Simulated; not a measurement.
input.yaml

```yaml
crystal:
  lattice:
    - [14.0, 0.0, 0.0]
    - [0.0, 14.4, 0.0]
    - [0.0, 0.0, 14.8]
  atoms:
    - { symbol: Ta, position: [0.5, 0.5, 0.5], spin: 1.0 }
  symmetry: { detect: false, time_reversal: true }
hamiltonian:
  xc: r2scan
  pseudopotentials:
    kind: paw
    paw:
      Ta: "pseudopotentials/Ta.paw"
basis:
  ecutwfc: 500
  fft_grid_basis: typed
kpoints:
  mp_grid: { grid: [1, 1, 1], shift: [0, 0, 0] }
magnetization:
  spin_polarized: true
scf:
  occupations: { method: fermi_dirac, width: 0.01 }
```

Terminal output

```
Engine: dft, aarch64-unknown-linux-gnu
Pseudopotentials: kind: paw
Pseudopotential: Ta, paw, valence charge 13, recommended cutoff 500 eV (meta_gga) 
Functional definition: r2SCAN
  parameter k0 = 0.174
  parameter k1 = 0.065
  parameter a1 = 4.9479
  exchange = r2scan_x(k0 = k0, k1 = k1, a1 = a1)
  correlation = r2scan_c
Crystal: 1 atoms, lattice volume = 2983.680 Å³
Basis set: ecut = 500 eV, 75747 PW (Γ), exchange–correlation on 432×432×432 points (64 copies of the dense FFT grid, shifted against one another)
Bands: 11, of which v1, the nominal top of the filled ones, is band 7 counted from 1 (6 counted from 0)
Symmetry: 1 space group operations
k-points: 1
Non-local potential: Ta, projectors of the file, l = 0: 3, l = 1: 2, l = 2: 2, l = 3: 1
PAW form: soft (Blöchl's): semilocal exchange-correlation on the pseudo side does not see the compensation charge
PAW frozen core: Ta, regenerated for the run's functional (the file was generated under x = pbe(κ = 0.804, μ = 0.2195149727645171), c = pbe(β = 0.06672455060314922))
PAW one-centre angular grid: Ta, 590 points (default); XC on 160 Gauss nodes
Initial density: superposition of atomic densities (neutral atoms: chi_scale 0, normalization atom)
Starting moments: Σ|m| = 1 μB on 1 of 1 site
Initial wavefunctions: pseudopotential atomic-orbital guess
Functional: x = r2scan, c = r2scan; τ floored in thin density (d = 2e-4 eV/Å³)
iter 1 solved again at ethr=4.72e-5 eV; its pass at ethr=3.10e-3 eV (dr2=6.14e-3 eV) is discarded
SCF iter   1: F=—  HF=-9933.906066 eV  |F-HF|=—  |Δ(HF+E_count)|=         —  Δρ=4.54e-3 (↑4.50e-3 ↓4.54e-3)  dr2=2.11e-3  dr2_τ=7.43e-2  dr2_m=5.59e-1  M=2.977 μB ∫|m|=2.979 μB  β_m=0.30  ethr=4.72e-5  ⟨swp⟩=2.5  Hψ=188  notcnv=0
Mixer restart at iter 1: flushing history
spin=Collinear: Resta preconditioning applied to the charge; magnetization (m = ρ↑ − ρ↓) channel mixes plain (no charge-response kernel on spin).
SCF iter   2: F=—  HF=-9936.618260 eV  |F-HF|=—  |Δ(HF+E_count)|=         —  Δρ=6.82e-3 (↑6.82e-3 ↓3.24e-3)  dr2=3.35e-1  dr2_τ=1.89e-2  dr2_m=5.50e-1  M=3.000 μB ∫|m|=3.005 μB  β_m=1.00  ethr=1.63e-5  ⟨swp⟩=5.0  Hψ=68  notcnv=0
SCF iter   3: F=—  HF=-9936.329193 eV  |F-HF|=—  |Δ(HF+E_count)|=   2.89e-1  Δρ=6.32e-4 (↑6.32e-4 ↓3.34e-4)  dr2=3.23e-3  dr2_τ=5.89e-4  dr2_m=5.69e-3  M=3.000 μB ∫|m|=3.035 μB  β_m=1.00  ethr=3.85e-4  ⟨swp⟩=4.0  Hψ=70  notcnv=0
SCF iter   4: F=—  HF=-9936.352844 eV  |F-HF|=—  |Δ(HF+E_count)|=   2.37e-2  Δρ=2.15e-4 (↑2.15e-4 ↓1.41e-4)  dr2=1.79e-3  dr2_τ=3.67e-5  dr2_m=1.81e-4  M=3.000 μB ∫|m|=3.049 μB  β_m=1.00  ethr=2.49e-5  ⟨swp⟩=3.5  Hψ=56  notcnv=0  κ⁻¹=1.0e0(r=1)
SCF iter   5: F=—  HF=-9936.358625 eV  |F-HF|=—  |Δ(HF+E_count)|=   5.78e-3  Δρ=1.14e-4 (↑9.72e-5 ↓1.14e-4)  dr2=7.20e-4  dr2_τ=1.47e-5  dr2_m=3.32e-6  M=3.000 μB ∫|m|=3.056 μB  β_m=1.00  ethr=1.38e-5  ⟨swp⟩=4.0  Hψ=50  notcnv=0  κ⁻¹=3.9e-2(r=2)
SCF iter   6: F=—  HF=-9936.362338 eV  |F-HF|=—  |Δ(HF+E_count)|=   3.71e-3  Δρ=2.90e-5 (↑2.90e-5 ↓2.45e-5)  dr2=7.97e-5  dr2_τ=9.68e-7  dr2_m=2.18e-6  M=3.000 μB ∫|m|=3.059 μB  β_m=1.00  ethr=5.54e-6  ⟨swp⟩=4.0  Hψ=49  notcnv=0  κ⁻¹=3.1e-3(r=3)
SCF iter   7: F=—  HF=-9936.362533 eV  |F-HF|=—  |Δ(HF+E_count)|=   1.95e-4  Δρ=1.04e-5 (↑8.43e-6 ↓1.04e-5)  dr2=1.75e-5  dr2_τ=1.80e-7  dr2_m=1.98e-7  M=3.000 μB ∫|m|=3.057 μB  β_m=1.00  ethr=6.13e-7  ⟨swp⟩=4.0  Hψ=51  notcnv=0  κ⁻¹=1.3e-3(r=4)
SCF iter   8: F=—  HF=-9936.362530 eV  |F-HF|=—  |Δ(HF+E_count)|=   2.42e-6  Δρ=4.17e-6 (↑2.87e-6 ↓4.17e-6)  dr2=1.73e-6  dr2_τ=1.36e-8  dr2_m=8.50e-8  M=3.000 μB ∫|m|=3.057 μB  β_m=1.00  ethr=1.35e-7  ⟨swp⟩=4.5  Hψ=52  notcnv=0  κ⁻¹=1.7e-4(r=5)
SCF iter   9: F=—  HF=-9936.362552 eV  |F-HF|=—  |Δ(HF+E_count)|=   2.20e-5  Δρ=2.19e-6 (↑2.15e-6 ↓2.19e-6)  dr2=8.08e-7  dr2_τ=9.08e-9  dr2_m=5.42e-9  M=3.000 μB ∫|m|=3.057 μB  β_m=1.00  ethr=1.33e-8  ⟨swp⟩=3.0  Hψ=47  notcnv=0  κ⁻¹=3.2e-5(r=6)
SCF iter  10: F=—  HF=-9936.362555 eV  |F-HF|=—  |Δ(HF+E_count)|=   2.81e-6  Δρ=1.27e-6 (↑1.27e-6 ↓8.92e-7)  dr2=9.08e-8  dr2_τ=6.74e-10  dr2_m=2.17e-9  M=3.000 μB ∫|m|=3.057 μB  β_m=1.00  ethr=6.22e-9  ⟨swp⟩=3.5  Hψ=52  notcnv=0  κ⁻¹=1.7e-6(r=7)
SCF iter  11: F=-9936.362575 eV  HF=-9936.362570 eV  |F-HF|=4.75e-6  |Δ(HF+E_count)|=   1.51e-5  Δρ=1.03e-6 (↑1.03e-6 ↓6.73e-7)  dr2=4.75e-8  dr2_τ=4.22e-10  dr2_m=1.10e-9  M=3.000 μB ∫|m|=3.057 μB  ethr=6.98e-10  ⟨swp⟩=1.0  Hψ=78  notcnv=0
SCF 1 converged in 11 iterations: F = -9936.362575 eV  dr2 = 4.75e-8
iteration 11: the least curvature of the free energy that was read at this close is 0.001 (0.094 in the run's own bands): near zero (its residual is 0.004), and the free energy falls along no way that was tried (none was if the reading's last walks met no value under 0.05)
this state was not tested for a lower state beside it, because the mixer in use, unlike msr1, does not test its closes by its own steps (another_mixer; see scf.mixing.algorithm and scf.lower_state_search)
SCF converged after 11 iterations
Magnetization: 3.0000 μB (8.0000 up, 5.0000 down)
Absolute magnetization: 3.0594 μB (∫|ρ↑−ρ↓|, with the PAW one-centre terms)
Spin contamination: 0.0219 ħ² per cell (⟨S²⟩ above its minimum at these occupations)
Per-site moments (μB) at R_I (Å): [(3.0000535887483903, 5.775)]
Free energy (F): -9936.362575 eV
Harris-Foulkes:  -9936.362570 eV  (|F-HF|=4.75e-6)
Internal energy: -9936.362575 eV  (E = F + TS)
E sigma→0 (E₀):  -9936.362575 eV
Fermi energy:    -3.877326 eV
--- Per-component energies (eV) ---
  E_band       = -412.778952
  E_kinetic    = 359.483089
  E_local      = -2435.165056  (includes V_loc(G=0)·N_el)
  E_nonlocal   = 15.906526
  E_hartree    = 983.263614
  E_xc         = -197.924049
  E_vxc        = -214.653247  (∫ρ·V_xc dr)
  E_paw        = -8421.551181  (= ΣΔE_a)
  E_vpaw       = -117.276437  (= ΣTr[D̂ρ^β])
  E_aug_tail   = 0.000081  (compensation charges beyond the density's cutoff)
  E_vtau       = 12.395885  (kinetic-family band-sum trace: ∫τ·v_τ [+ j·A + Jᵃ·Aᵃ] dr)
  E_ewald      = -239.619320
  E_core_change = -0.756280  (= ΣΔE_core)
  E_smearing   = -0.000000  (= −TS)
  E_closure    = -0.000000  (closes the sum)
  Σ components = -9936.362575   (vs F -9936.362575, Δ=0.00e0)
--- Band table (eV) ---
  k-point 0 ↑: bands = ["-74.7369", "-40.8038", "-40.8038", "-40.8037", "-5.8362", "-4.6603", "-4.6603", "-4.6602", "-3.1859", "-3.1858", "-1.1495"]
  k-point 0 ↓: bands = ["-73.6856", "-39.1888", "-39.1887", "-39.1887", "-4.5619", "-2.3764", "-2.3763", "-1.5666", "-1.5666", "-1.5664", "-0.7817"]
```

Command:

```sh
dft run input.yaml --threads 4 --pin off --max-ram 8192MiB --backend cpu --events-out ev --progress --plain --runs-dir out
```

On 4 threads of Arm Neoverse V1 (shared host) this took about 1100 s of wall time and 4500 s of CPU time, with 5.7 GiB at the peak.
